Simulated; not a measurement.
YOF in space group R-3m (No. 166; Y on 6c, O on 6c, F on 6c) under volume change, the unnamed program at the LDA level (PAW), shape and atoms relaxed at each volume.

| V (Å³/atom) | E − E(relaxed) (meV/atom) | P (GPa) | gap on the k-mesh (eV) |
|---|---|---|---|
| 11.360 | 60.1 | 18.67 | 5.10 |
| 11.735 | 25.2 | 11.39 | 5.05 |
| 12.109 | (withheld) | (withheld) | (withheld) |
| 12.484 | 0.0 | 0.00 | 4.96 |
| 12.858 | 5.3 | -4.40 | 4.91 |
| 13.233 | 20.0 | -8.05 | 4.87 |
| 13.608 | (withheld) | (withheld) | (withheld) |

What belongs in the gaps?


- 13.608, E − E(relaxed) (meV/atom): 42.3
- 13.608, P (GPa): -10.99
- 13.608, gap on the k-mesh (eV): 4.83
- 12.109, E − E(relaxed) (meV/atom): 5.9
- 12.109, P (GPa): 5.23
- 12.109, gap on the k-mesh (eV): 5.01

What does a third-order Birch–Murnaghan fit give for V₀, B₀ and B′?

V₀ = 12.48 Å³/atom, B₀ = 158 GPa, B′ = 4.8.

How does the gap respond to pressure near equilibrium?

dE_g/d ln V ≈ -1.5 eV, so dE_g/dP = −(dE_g/d ln V)/B₀ ≈ 9.6 meV/GPa (for the gap sampled on this mesh).

The workflow started from a Materials Project entry (that database holds measured and hypothetical structures alike); the Crystallography Open Database files this formula in space group No. 166, but the cells were not matched. Whether it is the stable phase at ambient conditions was not checked. The cell was relaxed with LDA under the symmetry of its start; whether a distortion lowers the energy is not shown. No spin polarisation was allowed. Scalar-relativistic: spin–orbit coupling is off unless named, which matters more the heavier the elements.

Potentials: the earlier of the program's two PAW sets. The files were generated under PBE; for other functionals the program regenerates the frozen cores, and for LDA and PBEsol the local potential too.
